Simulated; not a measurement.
Crystals of one structure type (rock salt) and one family of elements, relaxed and computed with an electronic-structure code at the r²SCAN level (PAW).

```json
[
 {"crystal": "LiBr", "V (Å³/atom)": "20.57", "highest Γ mode, no LO–TO term (cm⁻¹)": "159"},
 {"crystal": "NaBr", "V (Å³/atom)": "26.30", "highest Γ mode, no LO–TO term (cm⁻¹)": "139"},
 {"crystal": "LiI", "V (Å³/atom)": "27.25", "highest Γ mode, no LO–TO term (cm⁻¹)": "?"},
 {"crystal": "RbCl", "V (Å³/atom)": "36.17", "highest Γ mode, no LO–TO term (cm⁻¹)": "117"}
]
```

Question: Fit a straight line to ln ω against ln V and predict the withheld value.

Answer: Least squares on the 3 shown rows: ln ω = -0.54 × ln V + (6.701), with a scatter of 0 %. For LiI this gives 136. The run itself gave 125, outside the scatter: the line misses something about this case.

All cells were relaxed under the symmetry of their starts (and spin orders); stability against distortions was not tested throughout. Scalar-relativistic: spin–orbit coupling is off unless named, which matters more the heavier the elements.

Potentials: the later of the program's two PAW sets.
